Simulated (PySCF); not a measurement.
A molecule has these computed properties:

```
Item                                                                                                      Result
----------------------------------------------------------------------------------------------------  ----------
mean static polarisability (B3LYP/def2-TZVPD, PySCF; gas phase, geometry ωB97X-D3(BJ)/def2-TZVP)      49.4 bohr³
mean static polarisability (CAM-B3LYP/def2-TZVPD, PySCF; gas phase, geometry ωB97X-D3(BJ)/def2-TZVP)  48.6 bohr³
orbital gap (B3LYP/def2-TZVPD, PySCF; gas phase, geometry ωB97X-D3(BJ)/def2-TZVP)                        3.70 eV
orbital gap (CAM-B3LYP/def2-TZVPD, PySCF; gas phase, geometry ωB97X-D3(BJ)/def2-TZVP)                    6.42 eV
highest occupied level (B3LYP/def2-TZVPD, PySCF; gas phase, geometry ωB97X-D3(BJ)/def2-TZVP)            -7.02 eV
dipole moment (B3LYP/def2-TZVPD, PySCF; gas phase, geometry ωB97X-D3(BJ)/def2-TZVP)                       1.75 D
highest occupied level (CAM-B3LYP/def2-TZVPD, PySCF; gas phase, geometry ωB97X-D3(BJ)/def2-TZVP)        -8.48 eV
dipole moment (CAM-B3LYP/def2-TZVPD, PySCF; gas phase, geometry ωB97X-D3(BJ)/def2-TZVP)                   1.85 D
```

Task: Identify it.
A. HGeO+ (SMILES [OH+]=[Ge])
B. HClGe (SMILES [Cl][GeH])
C. ClPb+ (SMILES [Cl][Pb+])
D. H6GeSi (SMILES [SiH3][GeH3])

Result: B, HClGe (SMILES [Cl][GeH]). The others differ: H6GeSi (SMILES [SiH3][GeH3]) has orbital gap 7.83 eV (B3LYP/def2-TZVPD, PySCF; gas phase, geometry PBE0-D3(BJ)/def2-TZVP) and highest occupied level -8.09 eV (B3LYP/def2-TZVPD, PySCF; gas phase, geometry PBE0-D3(BJ)/def2-TZVP); ClPb+ (SMILES [Cl][Pb+]) has highest occupied level -14.44 eV (B3LYP/def2-TZVPD, PySCF; gas phase, geometry PBE0-D3(BJ)/def2-TZVP) and orbital gap 5.31 eV (B3LYP/def2-TZVPD, PySCF; gas phase, geometry PBE0-D3(BJ)/def2-TZVP); HGeO+ (SMILES [OH+]=[Ge]) has highest occupied level -16.75 eV (B3LYP/def2-TZVPD, PySCF; gas phase, geometry PBE0-D3(BJ)/def2-TZVP) and highest occupied level -18.53 eV (CAM-B3LYP/def2-TZVPD, PySCF).
